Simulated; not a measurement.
Generalised stacking fault of Ag2S (anti-fluorite) on the {100} plane. The cell below holds the perfect crystal with the plane normal along z; tilting its third vector by the shift puts one fault into each cell, between planes 1.52 Å apart, at fixed cell height.

```yaml
crystal:
  lattice:
    - [4.30609, 0.00000, 0.00000]
    - [0.00000, 4.30609, 0.00000]
    - [2.15304, 2.15304, 9.13459]
  atoms:
    - { symbol: S, position: [0.00000, 0.00000, 0.91667] }
    - { symbol: S, position: [0.33333, 0.33333, 0.25000] }
    - { symbol: S, position: [0.66667, 0.66667, 0.58333] }
    - { symbol: Ag, position: [0.91667, 0.41667, 0.08333] }
    - { symbol: Ag, position: [0.25000, 0.75000, 0.41667] }
    - { symbol: Ag, position: [0.58333, 0.08333, 0.75000] }
    - { symbol: Ag, position: [0.41667, 0.91667, 0.08333] }
    - { symbol: Ag, position: [0.75000, 0.25000, 0.41667] }
    - { symbol: Ag, position: [0.08333, 0.58333, 0.75000] }
```

In-plane vectors a = (4.306, 0.000) Å, b = (0.000, 4.306) Å, area 18.54 Å². The shift is s times the vector a (length 4.306 Å), so s = 1 restores the start. Atoms relax along the normal only. γ = [E(shift) − E(0)] / area.

Level of theory: PBEsol (plane waves to 420 eV, PAW, scalar-relativistic). k mesh 9×9×9 (Γ-centred), Fermi-Dirac smearing 0.05 eV. E is the zero-smearing estimate. Some relaxations began with atoms very close together and may have settled on another branch. With partly filled bands, the k mesh leaves noise in γ, roughly 0.02 J/m² as judged from a few cases. Faults lie only 9.1 Å apart, and holding the cell height raises γ above its relaxed value. Ag2S was placed on the fluorite prototype; in this space group it isn't among the measured cells at hand, so whether it has been observed is unchecked; the measured ambient cells at hand have space group No. 14. Ag2S was relaxed with its symmetry unable to fall. At this level the bands of Ag2S touch or barely overlap. γ is measured from zero shift. The last digit holds for this mesh only.

```csv
s,γ (J/m²)
0.000,0.00
0.083,0.04
0.167,0.12
0.250,withheld
0.333,0.36
0.417,0.44
0.500,0.47
0.583,0.44
0.667,0.36
0.750,withheld
0.833,0.12
0.917,0.04
```

**Question.** Fit a Fourier form (three harmonics of 1 − cos and sin) to the given rows and predict γ at s = 0.250.

**Answer.** Least squares on the 10 given rows: γ = (0.235)·[1 − cos(2πs)] + (0.004)·[1 − cos(4πs)], in J/m²; root-mean-square residual 0.003 J/m². At 0.250 the fit gives 0.24 J/m²; the calculation gives 0.24 J/m², the same to the digits shown. 

(The slope of γ gives the shear force per area between the displaced halves; near zero shift its curvature is an elastic stiffness.)
